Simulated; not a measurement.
### Question
Each is relaxed and computed with an electronic-structure code at the LDA level (PAW). Which is the only one with a gap?
(A) LaH3, Fm-3m (La on 4a, H on 4b, H on 8c)
(B) LaB6, Pm-3m (La on 1a, B on 6f)
(C) LaN, P6_3mc (La on 2b, N on 2b)
(D) LaSb, rock salt

### Answer
C, LaN, P6_3mc (La on 2b, N on 2b). LaN: gap 0.93 eV (indirect); LaSb: metal; LaB6: metal; LaH3: metal. Standing as an ambient phase not checked: LaN, P6_3mc (La on 2b, N on 2b); LaSb, rock salt; LaH3, Fm-3m (La on 4a, H on 4b, H on 8c). All cells were relaxed under the symmetry of their starts (and spin orders); stability against distortions was not tested throughout. Spin–orbit coupling is left out wherever it is not named.

Potentials: the later of the program's two PAW sets.
